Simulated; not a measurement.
Layers for a solidly mounted resonator

A comparison from first-principles data. An acoustic mirror alternates quarter-wave layers of high and low impedance; the larger the ratio, the fewer layers.

AlN serves as the reference. Each row is paired with the reference. Frequency 3.5 GHz, 2 pairs, polycrystalline averages.

Where the numbers come from: density: PBE, relaxed cell; longitudinal speed: PBE, elastic tensor, Hill average.

Model: Z = ρ v_l; layer = v_l/4f; ratio = larger Z over smaller Z; isolation ≈ 20 × 2 × log₁₀(ratio), up to a constant set by the substrate.

| crystal | density (g/cm³) | v_l (km/s) | impedance (MRayl) | quarter wave (nm) | impedance ratio | isolation (dB) |
|---|---|---|---|---|---|---|
| ZrC (rock salt) | 6.57 | 8.18 | 53.74 | 584 | 1.597 | 8 |
| TiN (rock salt) | 5.37 | 9.90 | 53.16 | 707 | 1.579 | 8 |
| AgBr (rock salt) | 6.26 | 2.83 | 17.72 | 202 | 1.900 | 11 |
| ZrN (rock salt) | 7.21 | 7.90 | 56.96 | 564 | 1.692 | 9 |
| AlN (wurtzite), reference | 3.20 | 10.52 | 33.66 | 751 | 1.000 | 0 |
| NaF (rock salt) | 2.68 | 5.60 | 15.01 | 400 | 2.243 | 14 |
| PbSe (rock salt) | 7.91 | 3.24 | 25.63 | 231 | 1.313 | 5 |
| BaO (rock salt) | 5.88 | 4.44 | 26.11 | 317 | 1.289 | 4 |
| TiC (rock salt) | 4.89 | 10.00 | 48.90 | 714 | 1.453 | 6 |
| NaI (rock salt) | 3.58 | 2.71 | 9.70 | 194 | 3.470 | 22 |
| NaBr (rock salt) | 3.11 | 3.33 | 10.36 | 238 | 3.249 | 20 |
| CsBr (CsCl type) | 4.18 | 2.24 | 9.36 | 160 | 3.596 | 22 |
| HfC (rock salt) | 12.57 | 6.15 | 77.31 | 439 | 2.297 | 14 |

Runs started from generated or typed cells of the structure named: AlN. Spin–orbit coupling is left out unless named.

The steps for CsBr:

- Z = 4.18 × 2.24 = 9.36 MRayl
- quarter wave: 2.24 km/s/(4 × 3.5 GHz) = 160 nm
- impedance ratio: larger of 9.36/33.66 and its inverse = 3.596
- isolation: 20 × 2 × log₁₀(3.596) = 22 dB

By impedance ratio (highest first): CsBr (3.596 ± 0.23) ≈ NaI (3.470 ± 0.22) ≈ NaBr (3.249 ± 0.21), HfC (2.297 ± 0.15) ≈ NaF (2.243 ± 0.14), AgBr (1.900 ± 0.12), ZrN (1.692 ± 0.11) ≈ ZrC (1.597 ± 0.10) ≈ TiN (1.579 ± 0.10) ≈ TiC (1.453 ± 0.093), PbSe (1.313 ± 0.084) ≈ BaO (1.289 ± 0.083). The ± follows from allowances picked for this note (density 4 %, longitudinal speed 5 %), carried to first order and added in quadrature, each row's own inputs moving alone; ≈ joins neighbours closer than their two ± added in quadrature.

Sputtered films are textured or amorphous and softer than these crystals; shear waves need a mirror of their own. Where several phases of a formula are at hand, those over 0.1 eV/atom above the lowest were not drawn (by r²SCAN where it compared them, else by the largest value; a layered or molecular lowest phase counts only with a dispersion term); other phases could lie lower still. Rows are a sample by related chemistry or structure, familiar materials first, kept where one row at least reaches a ratio of 2.5. Limits of the draw: impedance over 8 MRayl; for moduli and speeds, an anisotropy index under 2.5, no layered crystals; no unfamiliar magnets, and cubic perovskites only if shown or known to be stable. As a rule kept out of such tables: 4f compounds, open-shell compounds run without a Hubbard term, cells found unstable in the tests at hand, cells close to a higher symmetry, and runs set to a pressure or over 12 % in volume from the crystal's fullest run.
